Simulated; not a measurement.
## Electric field gradients in SnSe₂

The cell is a COD entry, its atoms then relaxed with PBE in this cell.

```
CELL_PARAMETERS angstrom
3.81100 0.00000 0.00000
-1.90550 3.30042 0.00000
0.00000 0.00000 6.13600
ATOMIC_POSITIONS crystal
Sn 0.00000 0.00000 0.00000
Se 0.33333 0.66667 0.26170
Se 0.66667 0.33333 0.73830
```

Atoms are numbered from 1 in the order listed; like atoms form one site, named after its first atom.

Method: Kohn–Sham DFT, PBEsol, plane waves and PAW, scalar-relativistic, 420 eV cutoff, Γ-centred 13×13×7 k-points, Fermi–Dirac smearing 0.02 eV.

V_zz is the principal component of the electric field gradient with the largest magnitude, η = (V_xx − V_yy)/V_zz and C_Q = eQV_zz/h. Directions are in the Cartesian axes of the cell vectors above, for the atom listed; none is given where the gradient is under 0.02 or η is above 0.95.

Question: Give the quadrupolar parameters of the distinct sites.

Answer: 

```json
{"site": "Sn", "first atom": "1", "first shell": "6 Se at 2.72 Å", "V_zz (10²¹ V/m²)": "-0.16", "η": "0.00", "direction of V_zz (x, y, z)": "0.00 0.00 1.00"}
{"site": "Se", "first atom": "2", "first shell": "3 Sn at 2.72 Å", "V_zz (10²¹ V/m²)": "-4.57", "η": "0.00", "direction of V_zz (x, y, z)": "0.00 0.00 1.00"}
```

An axis of threefold or higher order runs through Sn and Se, so V_zz lies along it and η is zero.

Without spin–orbit coupling (the program notes it for Sn) the gradients can shift by some per cent, and by up to a factor of two, as the program warns. With a gap of 0.5 eV on this mesh, the gradients can still move by some per cent as the k-mesh gets denser.

The run took 20 s of wall time (20 s of CPU time) and 0.51 GiB at its peak, on 1 thread of Arm Neoverse V2 (aarch64; 8 cores open to the job, memory cap 3.0 GiB, no GPU), a shared host with a load of 1.0 a core.
